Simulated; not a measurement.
Consider the following.

Al₂ZnS₄:
```
CELL_PARAMETERS angstrom
      0.00000     4.98708     4.98708
      4.98708     0.00000     4.98708
      4.98708     4.98708     0.00000
ATOMIC_POSITIONS crystal
  Al 0.62500 0.62500 0.12500
  Al 0.62500 0.12500 0.62500
  Al 0.62500 0.62500 0.62500
  Al 0.12500 0.62500 0.62500
  Zn 0.25000 0.25000 0.25000
  Zn 0.00000 0.00000 0.00000
  S  0.84779 0.38407 0.38407
  S  0.86593 0.86593 0.40221
  S  0.38407 0.84779 0.38407
  S  0.86593 0.86593 0.86593
  S  0.38407 0.38407 0.38407
  S  0.86593 0.40221 0.86593
  S  0.38407 0.38407 0.84779
  S  0.40221 0.86593 0.86593
```

This is the PBEsol-relaxed structure.

Question: All from DFT-PBEsol with PAW potentials, unless another level is named. Predict the Born charges (a third of the trace).

Answer: Al +3.02, Zn +2.18, S -2.06 e.

Question: Predict the Bader charges.

Answer: Al +2.29, Zn +0.88, S -1.36 e.

Space group Fd-3m (spinel). The first step of the workflow began from a Materials Project structure, measured or hypothetical; the Crystallography Open Database files this formula in space group No. 227, but the cells were not matched. Whether it is the stable phase at ambient conditions was not checked. The cell was relaxed with PBEsol under the symmetry of its start; its stability against distortions is not shown here.

Potentials: the later of the program's two PAW sets.
